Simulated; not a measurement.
An input:

Input:
```yaml
crystal:
  lattice:
    - [5.5232147474, 0.0, 0.0]
    - [0.0, 7.7749370185, 0.0]
    - [0.0, 0.0, 5.4599325716]
  atoms:
    - { symbol: Na, position: [0.4757847765, 0.25, 0.9957926731] }
    - { symbol: Na, position: [0.9757847765, 0.25, 0.5042073269] }
    - { symbol: Na, position: [0.5242152235, 0.75, 0.0042073269] }
    - { symbol: Na, position: [0.0242152235, 0.75, 0.4957926731] }
    - { symbol: Nb, position: [0.0, 0.0, 0.0] }
    - { symbol: Nb, position: [0.5, 0.5, 0.5] }
    - { symbol: Nb, position: [0.0, 0.5, 0.0] }
    - { symbol: Nb, position: [0.5, 0.0, 0.5] }
    - { symbol: O, position: [0.0131640877, 0.25, 0.0674168862] }
    - { symbol: O, position: [0.5131640877, 0.25, 0.4325831138] }
    - { symbol: O, position: [0.9868359123, 0.75, 0.9325831138] }
    - { symbol: O, position: [0.4868359123, 0.75, 0.5674168862] }
    - { symbol: O, position: [0.2863892189, 0.5345239191, 0.2127416196] }
    - { symbol: O, position: [0.7863892189, 0.9654760809, 0.2872583804] }
    - { symbol: O, position: [0.7136107811, 0.0345239191, 0.7872583804] }
    - { symbol: O, position: [0.2136107811, 0.4654760809, 0.7127416196] }
    - { symbol: O, position: [0.7136107811, 0.4654760809, 0.7872583804] }
    - { symbol: O, position: [0.2136107811, 0.0345239191, 0.7127416196] }
    - { symbol: O, position: [0.2863892189, 0.9654760809, 0.2127416196] }
    - { symbol: O, position: [0.7863892189, 0.5345239191, 0.2872583804] }
kpoints:
  mp_grid: { grid: [5, 3, 5] }
basis: { xc_grid: 2 }
hamiltonian:
  xc: pbesol
  pseudopotentials: { kind: paw }
scf:
  occupations: { method: fixed }
output:
  optics: { e_range: [0.0, 15.0], de: 0.05, sigma: 0.1, bands: { spectra_wanted_up_to: 12 eV } }
```

**Question.** How many symmetry operations and irreducible k-points will the run report?

**Answer.** 8 operations, 18 of 75 k-points.

**Question.** With a cutoff of 420 eV, how many plane waves at Γ?

**Answer.** 4553.

It took very roughly 21 core-minutes on shared server cores.

Space group Pnma. The PBEsol relaxation kept the symmetry of its start. No spin polarisation was allowed. Spin–orbit coupling is left out wherever it is not named.

Potentials: the later of the program's two PAW sets.

The program is a plane-wave DFT code.
